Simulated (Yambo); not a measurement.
Yambo run on Rb$_{2}$Te (anti-fluorite, space group Fm-3m, No. 225). The wavefunctions are PBE (stringent potentials; Quantum ESPRESSO, PseudoDojo norm-conserving, 107 Ry, scalar-relativistic) ones on a 2×2×2 mesh (21 occupied bands); a = 5.9607 Å, b = 5.9607 Å, c = 5.9607 Å, α = 60.00°, β = 60.00°, γ = 60.00°.

Yambo input:

```
rim_cut
HF_and_locXC
RandQpts= 1000000
RandGvec= 1 Ry
EXXRLvcs= 106.6 Ry
VXCRLvcs= 426.4 Ry
% QPkrange
 1 | 1 | 21 | 22 |
 2 | 2 | 21 | 22 |
 3 | 3 | 21 | 22 |
%
```

k points by index: 1 = Γ, 2 = L, 3 = X.

Resulting energies as the program prints them:

```
#    K-point    Band    Eo [eV]    Ehf [eV]    Vxc [eV]    Vnlxc [eV]
#
    1    21    -0.241744    -2.789921    -10.93591    -13.48408
    1    22    1.988249    5.149510    -6.065545    -2.904284
    2    21    -0.097513    -2.646051    -11.26214    -13.81068
    2    22    3.920464    7.573182    -6.862439    -3.209721
    3    21    0.000000    -2.550978    -11.43597    -13.98694
    3    22    3.018373    5.984490    -5.246337    -2.280219
```
Exchange alone, without screening.

Spin-orbit coupling is not included.

Geometry relaxed with PBEsol.

The structure is a Materials Project entry; no match was found in the copy of COD used, and its stability was not checked.
